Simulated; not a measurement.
Data:

Ca3SbN:
```
Ca3SbN
1.0
    4.80312     0.00000     0.00000
    0.00000     4.80312     0.00000
    0.00000     0.00000     4.80312
Ca Sb N
3 1 1
Direct
  0.00000   0.50000   0.50000
  0.50000   0.00000   0.50000
  0.50000   0.50000   0.00000
  0.00000   0.00000   0.00000
  0.50000   0.50000   0.50000
```

This is the PBEsol-relaxed structure.

All from the unnamed program at the PBEsol level (PAW), unless another level is named. Give the hole effective mass, band 3 of 3 at the edge.

0.065 along [100], 0.094 along [110], 0.11 along [111] (mₑ).

Predict the hole effective mass with spin–orbit coupling, band 2 of 2 at the edge.

0.060 along [100], 0.075 along [110], 0.099 along [111] (mₑ).

And the electron effective mass, band 1 of 2 at the edge?

0.86 along [100], 0.23 along [110], 0.13 along [111] (mₑ).

Next, the formation energy from the elements (no fitted shifts)?

-113 kJ/mol of atoms.

And the weight of the conduction-edge state by species (Voronoi cells)?

Ca 80 %, Sb 20 %.

Space group Pm-3m (anti-perovskite). The first step of the workflow began from a Materials Project structure, measured or hypothetical; the Crystallography Open Database copy checked does not list it. Whether it is the stable phase at ambient conditions was not checked. The cell was relaxed with PBEsol under the symmetry of its start; its stability against distortions is not shown here. The references are the lowest solids computed at this level, not always the standard phases (solids in place of the gases). Spin–orbit coupling is left out wherever it is not named.

Potentials: the later of the program's two PAW sets.

Edges and masses are those of Kohn–Sham bands, whose gap is no quasiparticle gap.
